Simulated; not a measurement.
## Strain response of TaSiAs

Theory: DFT PBEsol, scalar-relativistic, plane waves, PAW. Run with 420 eV cutoff, 10×10×6 k-mesh, Gaussian smearing of 0.10 eV, no spin polarisation.

Reference structure (relaxed):

```yaml
crystal:
  lattice:
    - [3.47779, 0.00000, 0.00000]
    - [0.00000, 3.47779, 0.00000]
    - [0.00000, 0.00000, 7.84236]
  atoms:
    - { symbol: Ta, position: [0.50000, 0.00000, 0.25468] }
    - { symbol: Ta, position: [0.00000, 0.50000, 0.74532] }
    - { symbol: Si, position: [0.00000, 0.00000, 0.00000] }
    - { symbol: Si, position: [0.50000, 0.50000, 0.00000] }
    - { symbol: As, position: [0.50000, 0.00000, 0.61089] }
    - { symbol: As, position: [0.00000, 0.50000, 0.38911] }
```

Deformation: biaxial strain in the a-b plane, with the length and tilt of c and the atoms relaxed, all within the symmetry that the strain leaves. Energies are extrapolated to zero smearing.

Spin–orbit coupling is left out, which can shift energies with elements as heavy as these.

| strain (%) | ΔE (meV/atom) | a (Å) | b (Å) | c (Å) |
| --- | --- | --- | --- | --- |
| -6.0 | 150.7 | 3.269 | 3.269 | 8.156 |
| -4.0 | 64.1 | 3.339 | 3.339 | 8.033 |
| -2.0 | 15.3 | 3.408 | 3.408 | 7.929 |
| +0.0 | 0.0 | 3.478 | 3.478 | 7.842 |
| +2.0 | 13.5 | 3.547 | 3.547 | 7.761 |
| +4.0 | 51.6 | 3.617 | 3.617 | 7.690 |
| +6.0 | 110.4 | 3.686 | 3.686 | 7.624 |

(1) What stiffness (1/V) d²E/dε² at zero strain does a cubic fit over all points give?

(2) How does the free axis c answer a small strain?

## Answers

(1) A cubic fit gives (1/V) d²E/dε² = 735 GPa at zero strain (twice the biaxial modulus).

(2) Between the innermost points its strain is -0.53 times the applied one.

Wall time of the runs with 6 atoms in the input, where recorded: PBEsol single point, 16 s; PBEsol cell relaxation (6 runs), 80 s to 2.7 min each. They ran on one thread of Arm Neoverse V1. Launch command: `dft run input.yaml --threads 1 --pin off --max-ram 2560MiB --backend cpu --events-out ev --progress --plain --runs-dir out`. Each time covers all that its run computed. The hosts were shared, so the times are rough. The program was a development build.
